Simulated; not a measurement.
LaAs:
```
LaAs
1.0
    0.00000     3.09730     3.09730
    3.09730     0.00000     3.09730
    3.09730     3.09730     0.00000
La As
1 1
Cartesian
  0.00000   0.00000   0.00000
  3.09730   3.09730   3.09730
```

Relaxed with PBE. Special points in fractions of this cell's reciprocal vectors: Γ (0.000, 0.000, 0.000); X (0.500, 0.000, 0.500); U (0.625, 0.250, 0.625); K (0.375, 0.375, 0.750); L (0.500, 0.500, 0.500); W (0.500, 0.250, 0.750).

Q: List the band energies nearest the Fermi level at these points for PBE in a plane-wave PAW code.

A: In eV from the Fermi level; about four levels below and three above (degenerate sets whole), none deeper than 8.9 eV; points with the same levels are listed once.

```
k                    below                above
-  -----------------------  -------------------
Γ                        –       0.11 0.11 0.11
X  -1.13 -0.19 -0.19 -0.07  2.52 2.55 2.61 2.61
U        -1.68 -1.18 -0.95       1.29 2.47 2.47
L  -8.57 -3.10 -1.65 -1.65       2.20 2.43 2.43
W        -1.69 -1.13 -1.13  2.02 2.02 2.58 2.58
```

Space group Fm-3m (rock salt). The first step of the workflow began from a Materials Project structure, measured or hypothetical; the Crystallography Open Database files this formula in space group No. 225, but the cells were not matched. Its standing as an ambient phase is unchecked. Symmetry was held in the PBE relaxation; of distortions, only those at the zone centre were tested. A small band overlap can be real or an error of a semilocal functional. Scalar-relativistic: spin–orbit coupling is off unless named, which matters more the heavier the elements.

Potentials: the later of the program's two PAW sets.
